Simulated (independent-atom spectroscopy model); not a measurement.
SmCoAsF: microprobe k-ratios

Material: SmCoAsF, density 7.804 g/cm³ (from a cell in the Crystallography Open Database). k-ratios are calculated against notional pure-element standards by Monte Carlo with 8000 tracks; absorption is included, secondary fluorescence is not, and H to Be give no line. Absorption of lines under 1 keV comes from tables that are poor there, so their k-ratios are uncertain by tens of per cent; lines near an edge of the matrix are ill-defined too.

Beam 20 keV at normal incidence, take-off angle 40°.

```tsv
line	mass share (%)	k-ratio	k / mass fraction	escaping fraction	mean depth (nm)
Sm Lα	49.6	0.464	0.94	0.93	300
Co Kα	19.4	0.198	1.02	0.92	290
As Lα	24.7	0.103	0.42	0.25	380
F Kα	6.3	0.0369	0.59	0.30	390
```

Run: 0.94 s of CPU time on 1 thread of Intel(R) Xeon(R) Processor @ 2.60GHz (shared host), peak memory 0.87 GiB. The time includes the standards where they had not yet been cached.
